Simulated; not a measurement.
Mg2TeS:
```
Mg2TeS
1.0
    2.10601     1.21591     6.94657
   -2.10601     1.21591     6.94657
    0.00000    -2.43181     6.94657
Mg Te S
2 1 1
Direct
  0.99058   0.99058   0.99058
  0.51043   0.51043   0.51043
  0.12241   0.12241   0.12241
  0.62655   0.62655   0.62655
```

Relaxed with LDA. Special points in fractions of this cell's reciprocal vectors: Γ (0.000, 0.000, 0.000); T (0.500, 0.500, 0.500); H2 (0.813, 0.187, 0.500); H0 (0.500, -0.187, 0.187); L (0.500, 0.000, 0.000); S0 (0.344, -0.344, 0.000); S2 (0.656, 0.000, 0.344); F (0.500, 0.000, 0.500).

Task: List the band energies nearest the valence-band maximum at these points for LDA (plane waves, PAW).

Result: In eV from the valence-band maximum; about four levels below and three above (degenerate sets whole), none deeper than 8.9 eV; points with the same levels are listed once.

| k | below | above |
|---|---|---|
| Γ | -2.05 -2.05 -1.03 0.00 0.00 | 1.38 3.73 5.43 5.43 |
| T | -2.04 -2.04 -0.04 -0.04 | 2.60 4.03 4.94 |
| H2 | -3.26 -2.46 -2.01 -1.52 | 3.26 3.52 4.74 |
| L | -2.82 -2.49 -2.11 -0.92 | 3.00 3.61 4.60 |
| S0 | -3.34 -2.49 -2.03 -1.54 | 3.17 3.91 4.59 |
| F | -2.55 -2.24 -1.24 -0.77 | 2.03 3.04 3.51 |

Space group R3m. The workflow started from a Materials Project entry (that database holds measured and hypothetical structures alike); the Crystallography Open Database copy checked does not list it. Whether it is the stable phase at ambient conditions was not checked. The cell was relaxed with LDA under the symmetry of its start; of distortions, only those at the zone centre were tested. Scalar-relativistic: spin–orbit coupling is off unless named, which matters more the heavier the elements.

Potentials: the later of the program's two PAW sets.
